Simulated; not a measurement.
A starting guess for CoSn:

```
CELL_PARAMETERS angstrom
      5.27900     0.00000     0.00000
     -2.63950     4.57175     0.00000
      0.00000     0.00000     4.25970
ATOMIC_POSITIONS crystal
  Co 0.50000 0.00000 0.00000
  Co 0.50000 0.50000 0.00000
  Co 0.00000 0.50000 0.00000
  Sn 0.00000 0.00000 0.00000
  Sn 0.33333 0.66667 0.50000
  Sn 0.66667 0.33333 0.50000
```
Starting moments (μB, in the order of the atoms Co Co Co Sn Sn Sn): 3.0 3.0 3.0 0.0 0.0 0.0.

Problem. What pressure does plane-wave PAW PBEsol find here?

Solution. -5.8 GPa.

Problem. Cell and atoms are relaxed under the start's symmetry. What changes?

Solution. The volume shrinks by 4.3 % and the energy changes by -15 meV/atom; space group P6/mmm. Structure at the end of this first relaxation, on a coarse k-mesh:
```
CELL_PARAMETERS angstrom
      5.22002     0.00000     0.00000
     -2.61001     4.52067     0.00000
      0.00000     0.00000     4.16750
ATOMIC_POSITIONS crystal
  Co 0.50000 0.00000 0.00000
  Co 0.50000 0.50000 0.00000
  Co 0.00000 0.50000 0.00000
  Sn 0.00000 0.00000 0.00000
  Sn 0.33333 0.66667 0.50000
  Sn 0.66667 0.33333 0.50000
```

The cell was relaxed with PBEsol under the symmetry of its start. The workflow began spin-polarised and lost its moments. Scalar-relativistic: spin–orbit coupling is off unless named, which matters more the heavier the elements.

Potentials: the later of the program's two PAW sets.
